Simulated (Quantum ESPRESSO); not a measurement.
Field gradients of NaCNO from a PBE PAW density (pw.x of a modified build of Quantum ESPRESSO, JTH datasets) with the all-electron reconstruction of Petrilli and co-workers. The input of pw.x:

```
&CONTROL
  calculation = 'scf'
  prefix = 'x'
  pseudo_dir = './pseudo'
  outdir = './out'
  tprnfor = .true.
/
&SYSTEM
  ibrav = 0
  nat = 4
  ntyp = 4
  ecutwfc = 60
  ecutrho = 240
  occupations = 'fixed'
  nbnd = 16
/
&ELECTRONS
  conv_thr = 1e-11
/
ATOMIC_SPECIES
Na 22.990 Na.GGA_PBE-JTH.UPF
C 12.011 C.GGA_PBE-JTH.UPF
N 14.007 N.GGA_PBE-JTH.UPF
O 15.999 O.GGA_PBE-JTH.UPF
CELL_PARAMETERS angstrom
    1.836294948540     1.060185382851     5.064873000000
   -1.836294948540     1.060185382851     5.064873000000
    0.000000000000    -2.120370765702     5.064873000000
ATOMIC_POSITIONS crystal
Na     0.494760000000     0.494760000000     0.494760000000
C      0.999213000000     0.999213000000     0.999213000000
N      0.077797000000     0.077797000000     0.077797000000
O      0.918223000000     0.918223000000     0.918223000000
K_POINTS automatic
7 7 7 0 0 0
```
Geometry: a computed entry of the Materials Project; it was not checked against measured cells. It is NaCNO in R3m; whether this form has been observed was not checked. Stability against distortions was not tested. Forces on the atoms reach 0.43 eV/Å at this level.

Vzz is the sum of three terms, each taken along its main axis: the smooth valence density, the ions (nucleus and frozen core) with the augmentation charges of all other spheres, and the all-electron minus smooth density in the atom's own sphere. The split hangs on the datasets.  Cores are frozen. Against all-electron runs on small test molecules, this scheme's |Vzz| missed by +9 % on C, under 1 % on N, −2 to +6 % on O. Na had no test against all-electron runs.

```csv
site,smooth valence density,ions and other spheres,own sphere,Vzz (a.u.)
Na (atom 1),0.036,-0.033,[?],[?]
C (atom 2),-1.883,1.696,[?],[?]
N (atom 3),-0.731,0.723,[?],[?]
O (atom 4),-0.352,0.662,[?],[?]
```

### Question
Complete the blanks.

### Answer

- Na (atom 1), own sphere: 0.038
- Na (atom 1), Vzz (a.u.): 0.041
- C (atom 2), own sphere: -0.261
- C (atom 2), Vzz (a.u.): -0.448
- N (atom 3), own sphere: -0.140
- N (atom 3), Vzz (a.u.): -0.148
- O (atom 4), own sphere: 0.872
- O (atom 4), Vzz (a.u.): 1.182
